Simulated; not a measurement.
## Varying the input for LiHfSe$_{2}$

All trials start from this input:

```yaml
crystal:
  lattice:
    - [3.7059775173, 0.0, 0.0]
    - [-1.8529887587, 3.2094706758, 0.0]
    - [0.0, 0.0, 6.5995639705]
  atoms:
    - { symbol: Li, position: [0.0, 0.0, 0.5] }
    - { symbol: Hf, position: [0.0, 0.0, 0.0] }
    - { symbol: Se, position: [0.33333333, 0.66666667, 0.24830339] }
    - { symbol: Se, position: [0.66666667, 0.33333333, 0.75169661] }
basis:
  ecutwfc: 420
kpoints:
  mp_grid: { grid: [6, 6, 2] }
hamiltonian:
  xc: pbe
scf:
  occupations: { method: gaussian, width: 0.1 }
output:
  forces: true
  stress: true
  eigenvalues: true
```

Command:

```bash
dft run input.yaml --threads 1 --pin off --max-ram 1331MiB --backend cpu --events-out ev --progress --plain --runs-dir out
```

The run converges in 6 SCF iterations on 14 irreducible k-points: pressure 1.47 GPa, largest force 0.277 eV/Å, no gap.

Settings here are deliberately varied, not converged. Each trial's input is given as a difference from the reference's; energies are extrapolated to zero smearing where there is one, and pressure is positive in compression.

Trial 1:

```diff
 basis:
+  xc_grid: 2
 kpoints:
-  mp_grid: { grid: [6, 6, 2] }
+  mp_grid: { kspacing: 0.71 }
 scf:
-  occupations: { method: gaussian, width: 0.1 }
+  occupations: { method: fermi_dirac, width: 0.086 }
+relax:
+  adjacent_minimum: "off"
+  f_tol: 0.03
+  max_steps: 10
```

What happens?

The relaxation ends after 3 steps and 19 SCF iterations, 0.11 meV per atom in free energy under its start, at 19.62 Å³/atom: energy 9.80 meV per atom above the reference, pressure 1.94 GPa, no gap. It warns that the SCF threshold is loose for the stress.

Trial 2:

```diff
 basis:
-  ecutwfc: 420
+  ecutwfc: "17 Ry"
 hamiltonian:
+  hubbard: { sites: [{ species: Hf, l: d, u_eff: 3.0 }] }
```

What happens?

The run converges in 9 SCF iterations on 14 irreducible k-points: pressure 3.68 GPa (unreliable at so low a cutoff), largest force 0.506 eV/Å (unreliable too), no gap. It warns that the cutoff lies under the recommended one, 420 eV for these potentials; that the count of filled bands differs between k-points. Under a U the state reached may not be the lowest.

Trial 3:

```diff
 hamiltonian:
-  xc: pbe
+  xc: lda
+  dispersion: none
```

What happens?

The run converges in 7 SCF iterations on 14 irreducible k-points: pressure -4.25 GPa, largest force 0.118 eV/Å, no gap.

Trial 4 (volume scaled):

```diff
 crystal:
   lattice:
-    - [3.7059775173, 0.0, 0.0]
-    - [-1.8529887587, 3.2094706758, 0.0]
-    - [0.0, 0.0, 6.5995639705]
+    - [4.0446774871, 0.0, 0.0]
+    - [-2.0223387436, 3.502793454, 0.0]
+    - [0.0, 0.0, 7.2027171487]
   atoms:
-    - { symbol: Hf, position: [0.0, 0.0, 0.0] }
+    - { symbol: Hf, position: [0.0, 0.0, 0.0], spin: -2.0 }
 basis:
-  ecutwfc: 420
+  ecutwfc: 270
 scf:
-  occupations: { method: gaussian, width: 0.1 }
+  occupations: { method: fermi_dirac, width: 0.02 }
+  lower_state_search: "off"
+  max_iter: 60
 output:
+  populations: true
+magnetization:
+  spin_polarized: true
```

What does the program give?

The run converges in 17 SCF iterations on 14 irreducible k-points: energy 427 meV per atom above the reference, pressure -11.69 GPa, largest force 1.356 eV/Å, no gap, cell moment -0.16 μB. It warns that the cutoff lies under the recommended one, 420 eV for these potentials; that the starting moments were lost.

Trial 5 (volume scaled):

```diff
 crystal:
   lattice:
-    - [3.7059775173, 0.0, 0.0]
-    - [-1.8529887587, 3.2094706758, 0.0]
-    - [0.0, 0.0, 6.5995639705]
+    - [3.6393132612, 0.0, 0.0]
+    - [-1.8196566306, 3.1517377365, 0.0]
+    - [0.0, 0.0, 6.480848997]
 basis:
-  ecutwfc: 420
+  ecutwfc: 500
 kpoints:
-  mp_grid: { grid: [6, 6, 2] }
+  mp_grid: { grid: [1, 4, 1] }
 hamiltonian:
-  xc: pbe
+  xc: r2scan
 scf:
-  occupations: { method: gaussian, width: 0.1 }
+  occupations: { method: cold, width: 0.2 }
+  self_checks: high
```

How does this run end?

The run converges in 11 SCF iterations on 3 irreducible k-points: pressure 15.19 GPa, largest force 0.856 eV/Å, no gap. It warns that the mesh lowers the symmetry.

Trial 6:

```diff
 crystal:
   atoms:
-    - { symbol: Li, position: [0.0, 0.0, 0.5] }
-    - { symbol: Hf, position: [0.0, 0.0, 0.0] }
-    - { symbol: Se, position: [0.33333333, 0.66666667, 0.24830339] }
-    - { symbol: Se, position: [0.66666667, 0.33333333, 0.75169661] }
+    - { symbol: Li, position: [0.461, 0.946, 1.451] }
+    - { symbol: Hf, position: [0.461, 0.946, 0.951] }
+    - { symbol: Se, position: [0.7943333333, 1.6126666667, 1.19930339] }
+    - { symbol: Se, position: [1.1276666667, 1.2793333333, 1.70269661] }
 basis:
-  ecutwfc: 420
+  ecutwfc: 360
+  ecutrho_ratio: 8
 kpoints:
-  mp_grid: { grid: [6, 6, 2] }
+  mp_grid: { grid: [3, 3, 1] }
 hamiltonian:
+  pseudopotentials: { kind: nc }
 scf:
-  occupations: { method: gaussian, width: 0.1 }
+  occupations: { method: tetrahedron }
+  self_checks: high
+  max_iter: 56
+temperature: 300
```

How does this run end?

The program refuses the input:

```text
Error: YAML parse error: error: line 27 column 1: unknown field `temperature`, expected one of crystal, accuracy, basis, kpoints, hamiltonian, magnetization, projection, total_charge, correlation, batch, efield, external_charges, scf, relax, neb, saddle, md, ramp, phonons, dielectric, real_time …
```

Next try, without the unknown key:

```diff
-temperature: 300
```

It warns that the cutoff lies under the recommended one, 1170 eV for these potentials; that forces and stress under tetrahedra may miss the energy's slope. The run stops unconverged after 56 SCF iterations:

```text
Error: did not converge after 56 iterations: dr2 = 3.36e-2 (threshold 1.00e-7), under the density mixer `msr1`, which `scf.mixing.algorithm: auto` chose by the deck's other keys (type `scf.mixing.algorithm: msr1` to keep it); raise `scf.max_iter`, which need not help a stalled SCF …
```

Next try, with these keys changed back:

```diff
 crystal:
   atoms:
-    - { symbol: Li, position: [0.461, 0.946, 1.451] }
-    - { symbol: Hf, position: [0.461, 0.946, 0.951] }
-    - { symbol: Se, position: [0.7943333333, 1.6126666667, 1.19930339] }
-    - { symbol: Se, position: [1.1276666667, 1.2793333333, 1.70269661] }
+    - { symbol: Li, position: [0.0, 0.0, 0.5] }
+    - { symbol: Hf, position: [0.0, 0.0, 0.0] }
+    - { symbol: Se, position: [0.3333333333, 0.6666666667, 0.24830339] }
+    - { symbol: Se, position: [0.6666666667, 0.3333333333, 0.75169661] }
```

It warns that the cutoff lies under the recommended one, 1170 eV for these potentials; that forces and stress under tetrahedra may miss the energy's slope. The run stops unconverged after 56 SCF iterations:

```text
Error: did not converge after 56 iterations: dr2 = 1.92e-2 (threshold 1.00e-7), under the density mixer `msr1`, which `scf.mixing.algorithm: auto` chose by the deck's other keys (type `scf.mixing.algorithm: msr1` to keep it); raise `scf.max_iter`, which need not help a stalled SCF …
```

Next try, with these keys changed back:

```diff
 scf:
-  occupations: { method: tetrahedron }
+  occupations: { method: gaussian, width: 0.1 }
```

The run converges in 30 SCF iterations on 3 irreducible k-points: pressure -18.84 GPa (unreliable at so low a cutoff), largest force 0.407 eV/Å (unreliable too), no gap. It warns that the cutoff lies under the recommended one, 1170 eV for these potentials.

Trial 7 (origin moved):

```diff
 crystal:
   atoms:
-    - { symbol: Li, position: [0.0, 0.0, 0.5] }
-    - { symbol: Hf, position: [0.0, 0.0, 0.0] }
-    - { symbol: Se, position: [0.33333333, 0.66666667, 0.24830339] }
-    - { symbol: Se, position: [0.66666667, 0.33333333, 0.75169661] }
+    - { symbol: Li, position: [0.025, 0.302, 0.724] }
+    - { symbol: Hf, position: [0.025, 0.302, 0.224] }
+    - { symbol: Se, position: [0.3583333333, 0.9686666667, 0.47230339] }
+    - { symbol: Se, position: [0.6916666667, 0.6353333333, 0.97569661] }
 scf:
-  occupations: { method: gaussian, width: 0.1 }
+  occupations: { method: fermi_dirac, width: 0.18 }
+  mixing: { ndim: 6, preconditioner: ldos }
+  initial_density: { chi_scale: 0, normalization: atom }
+  max_iter: 99
```

What does the program give?

The run converges in 8 SCF iterations on 14 irreducible k-points: energy 0.64 meV per atom below the reference, pressure 1.75 GPa, largest force 0.253 eV/Å, no gap.

Trial 8 (atom left out):

```diff
 crystal:
   atoms:
-    - { symbol: Se, position: [0.33333333, 0.66666667, 0.24830339] }
-basis:
-  ecutwfc: 420
+basis: {}
```

What does the program give?

The run converges in 9 SCF iterations on 14 irreducible k-points: pressure -5.25 GPa, largest force 0.155 eV/Å, no gap.

Trial 9:

```diff
 hamiltonian:
+  hubbard: { sites: [{ species: Hf, l: d, u: 3.1, j: 0.42 }] }
```

What happens?

The run converges in 11 SCF iterations on 14 irreducible k-points: pressure 3.10 GPa, largest force 0.447 eV/Å, no gap. It warns that the count of filled bands differs between k-points.

Trial 10:

```diff
 basis:
-  ecutwfc: 420
+  ecutwfc: 270
```

What does the program give?

The run converges in 7 SCF iterations on 14 irreducible k-points: energy 181 meV per atom above the reference, pressure 1.34 GPa, largest force 0.270 eV/Å, no gap. It warns that the cutoff lies under the recommended one, 420 eV for these potentials.

Timing: 13 of the runs behind this (inputs of 3 to 4 atoms; 2 unconverged or failed) lasted 3.2 to 11 s of wall time each (median 5.3 s), on one thread (processor not recorded). Among them: LDA single point (4 atoms), 4.6 s; PBE single point (6 runs, 3 to 4 atoms), 3.2 to 11 s each; PBE relaxation (4 atoms), 8.3 s; r2SCAN single point (4 atoms), 8.8 s; PBE+U single point (2 runs, 4 atoms), 7.3 to 10 s each. The times give a sense of scale, and aren't a controlled comparison. The program was a development build.
